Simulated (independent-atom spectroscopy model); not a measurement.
# X-ray reflectivity of WO₃ / Hf / Si₃N₄ / LiNbO₃ / GaN

Simulated: specular X-ray reflectivity by Parratt recursion with Névot-Croce roughness and Henke factors; no beam divergence or background; θ is the grazing angle of incidence, not 2θ. Photon energy 17479.3 eV; layers from the top.

| layer | density (g/cm³) | thickness (nm) | roughness of its top (nm) |
| --- | --- | --- | --- |
| WO₃ | 6.11 | 35.9 | 0.59 |
| Hf | 11.93 | 17.6 | 0.85 |
| Si₃N₄ | 2.87 | 46.3 | 0.25 |
| LiNbO₃ | 4.04 | 1.88 | 0.63 |
| GaN | 6.15 | substrate | 0.24 |

(θ (°), log₁₀ R): (0.060, -0.03), (0.070, -0.03), (0.080, -0.04), (0.090, -0.05), (0.100, -0.05), (0.110, -0.06), (0.120, -0.08), (0.130, -0.10), (0.140, -0.14), (0.150, -0.27), (0.160, -0.76), (0.170, -0.52), (0.180, -2.71), (0.190, -0.61), (0.200, -0.72), (0.210, -1.76), (0.220, -1.00), (0.230, -1.36), (0.240, -1.64), (0.250, -2.23), (0.260, -1.76), (0.270, -1.34), (0.280, -1.68), (0.290, -3.24), (0.300, -2.09), (0.310, -2.69), (0.320, -2.35), (0.330, -1.99), (0.340, -2.14), (0.350, -2.97), (0.360, -2.25), (0.370, -2.01), (0.380, -2.78), (0.390, -3.25), (0.400, -2.89), (0.410, -3.09), (0.420, -3.05), (0.430, -2.45), (0.440, -2.70), (0.450, -3.29)

The reflectivity stays below one half from 0.16° on. Away from its ends the grid shows 9 minima deeper than 0.02 in log₁₀ R, and log₁₀ R is -3.3 at 0.45°. Above the critical angle this step would barely resolve the fastest fringes.
